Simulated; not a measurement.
BaTe:
```xyz
2
Lattice="0.0000 3.5316 3.5316 3.5316 0.0000 3.5316 3.5316 3.5316 0.0000" Properties=species:S:1:pos:R:3 pbc="T T T"
Ba     0.0000     0.0000     0.0000
Te     3.5316     3.5316     3.5316
```

Relaxed with r²SCAN.

Give charges and volumes of the independent atoms from Bader basins, DFT-r²SCAN with PAW potentials.



```tsv
atom	Bader charge (e)	Bader volume (Å³)
Ba1	+1.43	30.2
Te2	-1.43	57.9
```

Space group Fm-3m (rock salt). The r²SCAN relaxation kept the symmetry of its start. Scalar-relativistic: spin–orbit coupling is off unless named, which matters more the heavier the elements.

Potentials: the later of the program's two PAW sets.
